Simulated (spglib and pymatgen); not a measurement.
Space group Cmcm (No. 63); a = 7.634 Å, b = 4.653 Å, c = 4.488 Å, α = β = γ = 90.00°

```csv
atom,site,symmetry,x,y,z
Ga,8g,..m,0.1624,0.1721,0.2500
```

Task: List the spots of the zero-order Laue zone for the beam along [1 -1 0].

Result: one of each Friedel pair, out to 0.84 1/Å (kinematic intensities, thin crystal, no double diffraction; above 0.5 % of the strongest):

| hkl | g (1/Å) | d (Å) | I (%) |
|---|---|---|---|
| 110 | 0.252 | 3.973 | 14 |
| 111 | 0.336 | 2.975 | 33 |
| 1 1 -1 | 0.336 | 2.975 | 33 |
| 002 | 0.446 | 2.244 | 100 |
| 220 | 0.503 | 1.987 | 5.1 |
| 112 | 0.512 | 1.954 | 4.7 |
| 1 1 -2 | 0.512 | 1.954 | 4.7 |
| 221 | 0.550 | 1.817 | 9.7 |
| 2 2 -1 | 0.550 | 1.817 | 9.7 |
| 222 | 0.672 | 1.488 | 3.0 |
| 2 2 -2 | 0.672 | 1.488 | 3.0 |
| 113 | 0.714 | 1.400 | 8.8 |
| 1 1 -3 | 0.714 | 1.400 | 8.8 |
| 330 | 0.755 | 1.324 | 36 |
| 223 | 0.837 | 1.195 | 4.2 |
| 2 2 -3 | 0.837 | 1.195 | 4.2 |

The structure is the DFT-relaxed one (GGA, GGA+U or r2SCAN) of Materials Project entry mp-1067880. (spglib and pymatgen; tolerance 0.01 Å.)
